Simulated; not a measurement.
BaSi2 in space group P-3m1 (No. 164; Ba on 1a, Si on 2d) at seven volumes, the unnamed program at the PBE level (PAW), shape and atoms relaxed at each. One row is withheld.

| V (Å³/atom) | P (GPa) |
|---|---|
| 23.229 | 5.76 |
| 23.995 | 3.54 |
| 24.761 | 1.64 |
| 25.527 | 0.00 |
| 26.292 | ? |
| 27.058 | -2.51 |
| 27.824 | -3.49 |

### Question
Fit the shown pressures and predict the withheld one.

### Answer
P = (3/2)B₀(x^(7/2) − x^(5/2))[1 + (3/4)(B′ − 4)(x − 1)] with x = (V₀/V)^(2/3). Least squares on the six rows gives V₀ = 25.537 Å³/atom, B₀ = 49.3 GPa, B′ = 4.45. At V = 26.292, x = 0.9808 and P = -1.35 GPa. The run itself gave -1.39 GPa.

The workflow started from a Materials Project entry (that database holds measured and hypothetical structures alike); the Crystallography Open Database copy checked does not list it. COD files the formula under space group No. 62, 191, so this cell is another polymorph or a model. Its standing as an ambient phase is unchecked. Symmetry was held in the PBE relaxation; its stability against distortions is not shown here. Scalar-relativistic: spin–orbit coupling is off unless named, which matters more the heavier the elements.

Potentials: the later of the program's two PAW sets.
